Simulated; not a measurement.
Starting cell, NbC (rock salt):

```yaml
crystal:
  lattice:
    - [0.00000, 2.24093, 2.24093]
    - [2.24093, 0.00000, 2.24093]
    - [2.24093, 2.24093, 0.00000]
  atoms:
    - { symbol: C, position: [0.00000, 0.00000, 0.00000] }
    - { symbol: Nb, position: [0.50000, 0.50000, 0.50000] }
```

Scan: atom 1 (C, nearest neighbour Nb at 2.241 Å; its periodic images, 3.2 Å or more away, move with it) is displaced along Cartesian [111], direction (0.577, 0.577, 0.577) in Cartesian axes, by s. The other atoms stay.

All values below come from r2SCAN (plane waves to 500 eV, PAW, scalar-relativistic). k mesh 14×14×14 (Γ-centred), Fermi-Dirac smearing 0.05 eV. The energy includes the smearing's −TS. With partly filled bands, energies and forces of such displacements shift with the k mesh and the smearing. NbC is run without spin polarisation. NbC was relaxed with its symmetry unable to fall. The zero of ΔE is the undisplaced structure. The last digit holds for this mesh only.

```csv
s (Å),ΔE (meV/cell)
-0.220,244.8
-0.176,156.1
-0.132,87.4
-0.088,38.8
-0.044,9.8
0.000,0.0
0.044,9.8
0.088,38.8
0.132,87.4
0.176,156.1
0.220,244.8
```

**Question.** What force constant k = d²E/ds² at s = 0 does the table give?

**Answer.** 10 eV/Å². It is the second difference of the nearest points, corrected with the next pair.

**Question.** With k = 10.00 eV/Å² from the forces, is the well harmonic out to s = 0.220 Å?

**Answer.** ½ks² = 242 meV/cell against the computed 245 meV/cell, so the well is close to harmonic there.

(A displaced cell: forces are minus the slopes of the energy, force constants its curvatures, and phonons follow from these.)
